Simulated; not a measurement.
The relaxed structure here is a generated cell of Si2W: the first start was made by placing the elements on the sites of a structure type, and the end was not matched to a known phase here, so it may be hypothetical. Known forms of Si2W include space group No. 139.

A relaxed structure of Si2W. Space group Cmcm (No. 63). These are PBE (plane waves to 420 eV, PAW, scalar-relativistic) values and carry that method's errors.

```xyz
6
Lattice="1.6474 -4.2827 0.0000 1.6474 4.2827 0.0000 0.0000 0.0000 6.0058" Properties=species:S:1:pos:R:3 pbc="T T T"
W      1.6474    -3.6808     1.5015
W      1.6474     3.6808     4.5044
Si     1.6474    -1.2626     2.6488
Si     1.6474    -1.2626     0.3541
Si     1.6474     1.2626     3.3570
Si     1.6474     1.2626     5.6517
```

| Property | Result |
|---|---|
| Volume per atom | 14.12 Å³ |
| Band gap | no gap (metallic) |
| Density of states at the Fermi level | about 0.15 states/eV/atom (0.05 eV Fermi–Dirac broadening, 15×15×8 k-mesh) |
| Shortest distances | Si–Si 2.29 Å; Si–W 2.57 Å; W–W 3.24 Å |
| k-mesh | 15×15×8 |

Band energies at high-symmetry points (eV from the Fermi level; labels of this space group; no spin-orbit coupling), from −5 eV up to 2.2 eV:

```json
[
 {"point": "Γ", "energies": "-4.09 -3.68 -2.75 -2.62 -2.47 -2.16 -1.25 -1.02 1.10 1.82"},
 {"point": "Y", "energies": "-3.51 -3.18 -2.55 -1.49 -1.24 -1.14 -0.47 -0.41 -0.20 0.04 1.84"},
 {"point": "C0", "energies": "-4.88 -4.18 -3.31 -3.29 -2.69 -2.23 -2.20 -0.06 1.32 1.73 1.73"},
 {"point": "Σ0", "energies": "-4.88 -4.18 -3.31 -3.29 -2.69 -2.23 -2.20 -0.06 1.32 1.73 1.73"},
 {"point": "Z", "energies": "-3.53 -3.53 -2.96 -2.96 -2.76 -2.76 -0.62 -0.62 2.01 2.01"},
 {"point": "A0", "energies": "-4.80 -4.80 -2.73 -2.73 -2.47 -2.47 -0.89 -0.89 0.94 0.94 1.89 1.89"},
 {"point": "E0", "energies": "-4.80 -4.80 -2.73 -2.73 -2.47 -2.47 -0.89 -0.89 0.94 0.94 1.89 1.89"},
 {"point": "T", "energies": "-4.08 -4.08 -3.73 -3.73 -2.55 -2.55 -2.30 -2.30 -0.40 -0.40 0.83 0.83"}
]
```

No spin polarisation in the result.

The run could not lose the symmetry of its start: the end is stationary, and may be a saddle point rather than a minimum.

It was reached from a disturbed copy of a P6/mmm (No. 191) cell, against which it lies -0.50 eV/atom.
